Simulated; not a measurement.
An input:

Input:
```yaml
crystal:
  lattice:
    - [3.8261081738, 0.0, 0.0]
    - [0.0, 3.8261081738, 0.0]
    - [0.0, 0.0, 3.8261081738]
  atoms:
    - { symbol: W, position: [0.0, 0.0, 0.0] }
    - { symbol: O, position: [0.0, 0.0, 0.5] }
    - { symbol: O, position: [0.5, 0.0, 0.0] }
    - { symbol: O, position: [0.0, 0.5, 0.0] }
kpoints:
  mp_grid: { grid: [5, 5, 5] }
hamiltonian:
  xc: hse06
  pseudopotentials: { kind: paw }
scf:
  n_extra_bands: 6
  occupations: { method: fixed }
output:
  eigenvalues: true
  eigenstates:
    e_range: [-9.0, 8.9]
    kpoints:
      - [0.484375, -0.5, -0.5]  # VBM
      - [0.0, 0.0, 0.0]  # CBM
      - [0.0, 0.0, 0.0]  # GAMMA
      - [0.5, 0.5, 0.5]  # R
      - [0.5, 0.5, 0.0]  # M
      - [0.0, 0.5, 0.0]  # X
```

Task: How many symmetry operations and irreducible k-points will the run report?

Result: 48 operations, 10 of 125 k-points.

Task: With a cutoff of 420 eV, how many plane waves at Γ?

Result: 1045.

It took very roughly 70 core-seconds on shared server cores.

The points marked VBM and CBM come from a semilocal run.

Space group Pm-3m (ReO3 type). The workflow started from a Materials Project entry (that database holds measured and hypothetical structures alike); the Crystallography Open Database copy checked does not list it. COD files the formula under space group No. 2, 14, 62, 129, 130, 191, so this cell is another polymorph or a model. Whether it is the stable phase at ambient conditions was not checked. The cell was relaxed with PBE under the symmetry of its start. At this level the phase is dynamically unstable (imaginary phonons). The run is not spin-polarised. No Hubbard U is applied. Spin–orbit coupling is left out wherever it is not named.

Potentials: the later of the program's two PAW sets.

The program is a plane-wave DFT code.
